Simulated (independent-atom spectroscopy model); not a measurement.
## X-ray reflectivity of BaTiO₃ / PbS / GaAs / Si

Model calculation of the specular X-ray reflectivity by Parratt recursion with Névot-Croce roughness and Henke factors; no beam divergence or background; θ is the grazing angle of incidence, not 2θ. Photon energy 17479.3 eV; layers from the top.

```
 layer  density (g/cm³)  thickness (nm)  roughness of its top (nm)
BaTiO₃             5.15              28                       0.51
   PbS             6.83            12.3                       0.26
  GaAs             5.28            27.8                       0.19
    Si             2.33       substrate                       0.51
```

```csv
θ (°),log₁₀ R
0.06,-0.01
0.07,-0.01
0.08,-0.02
0.09,-0.02
0.1,-0.02
0.11,-0.03
0.12,-0.04
0.13,-0.06
0.14,-0.11
0.15,-0.90
0.16,-0.58
0.17,-0.88
0.18,-1.56
0.19,-1.52
0.2,-1.20
0.21,-1.77
0.22,-1.60
0.23,-2.25
0.24,-1.95
0.25,-2.31
0.26,-1.98
0.27,-1.82
0.28,-2.48
0.29,-2.50
0.3,-2.93
0.31,-2.46
0.32,-2.17
0.33,-2.71
0.34,-2.74
0.35,-2.71
0.36,-3.41
0.37,-2.76
0.38,-3.04
0.39,-3.11
0.4,-2.65
0.41,-3.00
0.42,-3.57
0.43,-3.32
0.44,-3.97
0.45,-3.03
0.46,-2.93
0.47,-3.58
0.48,-3.54
0.49,-3.56
0.5,-4.16
0.51,-3.39
0.52,-3.58
0.53,-4.01
0.54,-3.39
0.55,-3.58
0.56,-4.39
0.57,-3.96
0.58,-4.53
0.59,-3.83
0.6,-3.47
0.61,-3.84
0.62,-4.52
0.63,-4.19
0.64,-4.93
0.65,-4.09
```

The reflectivity stays below one half from 0.15° on. Away from its ends the grid shows 18 minima deeper than 0.02 in log₁₀ R, and log₁₀ R is -4.1 at 0.65°. Above the critical angle this step would barely resolve the fastest fringes.
